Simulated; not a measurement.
An input:

Input:
```yaml
crystal:
  lattice:
    - [4.4508158601, 0.0, 0.0]
    - [-2.22540793, 3.8545196024, 0.0]
    - [0.0, 0.0, 2.7707272247]
  atoms:
    - { symbol: Ti, position: [0.0, 0.0, 0.0] }
    - { symbol: Ti, position: [0.3333333333, 0.6666666667, 0.5] }
    - { symbol: Ti, position: [0.6666666667, 0.3333333333, 0.5] }
kpoints:
  mp_grid: { grid: [11, 11, 15] }
  band_path:
    path:
      - [[0.0, 0.0, 0.0], [0.5, 0.0, 0.0], [0.3333333333, 0.3333333333, 0.0], [0.0, 0.0, 0.0], [0.0, 0.0, 0.5], [0.5, 0.0, 0.5], [0.3333333333, 0.3333333333, 0.5], [0.0, 0.0, 0.5]]  # Γ-M-K-Γ-A-L-H-A
      - [[0.5, 0.0, 0.5], [0.5, 0.0, 0.0]]  # L-M
      - [[0.3333333333, 0.3333333333, 0.5], [0.3333333333, 0.3333333333, 0.0]]  # H-K
    npoints: 12
basis: { xc_grid: 2 }
hamiltonian:
  xc: lda
  pseudopotentials: { kind: paw }
scf:
  n_extra_bands: 8
  convergence: { dr2_threshold: 0.0000000001 }
  occupations: { method: gaussian, width: 0.1 }
checkpoint: { write: metal.run }
output:
  forces: true
  stress: true
  eigenvalues: true
  cutoff_correction: 700 eV
  dos:
    e_range: [-15.0, 12.0]
    de: 0.05
    nscf_kmesh: { grid: [16, 16, 22] }
    projected: { site_lists: { cell: [Ti] } }
```

Question: How many symmetry operations and irreducible k-points will the run report?

Answer: 24 operations, 128 of 1815 k-points.

Question: With a cutoff of 420 eV, how many plane waves at Γ?

Answer: 939.

It took very roughly 28 core-seconds on shared server cores.

Space group P6/mmm. This is a known high-pressure phase of the composition, computed here at zero pressure and temperature. The LDA relaxation kept the symmetry of its start; whether a distortion lowers the energy is not shown. No spin polarisation was allowed.

Potentials: the later of the program's two PAW sets.

The program is a plane-wave DFT code.
